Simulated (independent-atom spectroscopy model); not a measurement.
**LaVSb₃: electron backscattering and penetration**

Material: LaVSb₃, density 7.069 g/cm³ (from a DFT-relaxed cell). Monte Carlo simulation with 6000 electron tracks, free-atom Dirac elastic cross sections and the Joy-Luo stopping power; no straggling, secondaries or channelling.

Beam tilt 60° from the normal.

| beam (keV) | backscatter coefficient | mean exit energy / beam energy | depth holding 99 % of tracks (nm) | median deposition depth (nm) | radius holding 90 % of exits (nm) |
| --- | --- | --- | --- | --- | --- |
| 3 | 0.54 | 0.76 | 68 | 16 | 40 |
| 15 | 0.58 | 0.82 | 790 | 200 | 430 |
| 25 | 0.58 | 0.81 | 1800 | 470 | 1000 |

Run: 1.0 s of CPU time on 1 thread of Intel(R) Xeon(R) Processor @ 2.60GHz (shared host), peak memory 0.87 GiB.
